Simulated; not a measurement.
TaAs₄Ge₂:
```yaml
crystal:
  lattice:
    - [3.76559, 0.00000, 0.00000]
    - [-1.88279, 3.26110, 0.00000]
    - [0.00000, 0.00000, 47.00000]
  atoms:
    - { symbol: As, position: [0.33333, 0.66667, 0.39173] }
    - { symbol: Ge, position: [0.66667, 0.33333, 0.41604] }
    - { symbol: As, position: [0.66667, 0.33333, 0.46824] }
    - { symbol: Ta, position: [0.00000, 0.00000, 0.50000] }
    - { symbol: As, position: [0.66667, 0.33333, 0.53176] }
    - { symbol: Ge, position: [0.66667, 0.33333, 0.58396] }
    - { symbol: As, position: [0.33333, 0.66667, 0.60827] }
```
The layer is periodic in x and y and isolated along z.

Relaxed with PBE. Special points in fractions of this cell's reciprocal vectors: Γ (0.000, 0.000, 0.000); M (0.500, 0.000, 0.000); K (0.333, 0.333, 0.000).

Task: List the band energies nearest the Fermi level at these points for PBE in a plane-wave PAW code.

Result: In eV from the Fermi level; about four levels below and three above (degenerate sets whole), none deeper than 8.9 eV; points with the same levels are listed once.

```json
[
 {"k": "Γ", "below": "-0.58 -0.58 -0.41 -0.41", "above": "0.38 1.36 1.51"},
 {"k": "M", "below": "-1.78 -1.15 -0.68 -0.40", "above": "1.05 1.39 2.00"},
 {"k": "K", "below": "-2.72 -1.66 -1.61 -1.60", "above": "0.72 1.00 1.19"}
]
```

Space group P-6m2 (MA2Z4 (prismatic core, outer Z over the empty site)-type). The layer was typed in or built on a layer type; whether it exists free-standing was not checked. The PBE relaxation kept the symmetry of its start; whether a distortion lowers the energy is not shown. The workflow began spin-polarised and lost its moments. The levels are those of the non-magnetic state. The cell computed holds one Ta atom, so no antiferromagnetic order was within reach. Spin–orbit coupling is left out wherever it is not named.

Potentials: the later of the program's two PAW sets.
